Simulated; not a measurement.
CsCl (CsCl type, Pm-3m) at seven volumes, the unnamed program at the PBE level (PAW), scaled uniformly. One row is withheld.

```tsv
V (Å³/atom)	P (GPa)	gap on the k-mesh (eV)
33.857	1.72	5.37
34.973	1.04	5.28
36.089	?	?
37.206	0.00	5.01
38.322	-0.39	4.88
39.438	-0.72	4.77
40.554	-1.00	4.66
```

Q: Fit the shown pressures and predict the withheld one.

A: P = (3/2)B₀(x^(7/2) − x^(5/2))[1 + (3/4)(B′ − 4)(x − 1)] with x = (V₀/V)^(2/3). Least squares on the six rows gives V₀ = 37.212 Å³/atom, B₀ = 14.4 GPa, B′ = 4.99. At V = 36.089, x = 1.0206 and P = 0.48 GPa. The run itself gave 0.47 GPa.

Q: Do the same for the gap.

A: A parabola in y = ln(V/V₀) gives E_g = 5.01 + (-4.1)y + (-1)y² eV; at y = -0.0306 that is 5.13 eV. The run gave 5.14 eV.

The PBE relaxation kept the symmetry of its start. Scalar-relativistic: spin–orbit coupling is off unless named, which matters more the heavier the elements.

Potentials: the later of the program's two PAW sets.
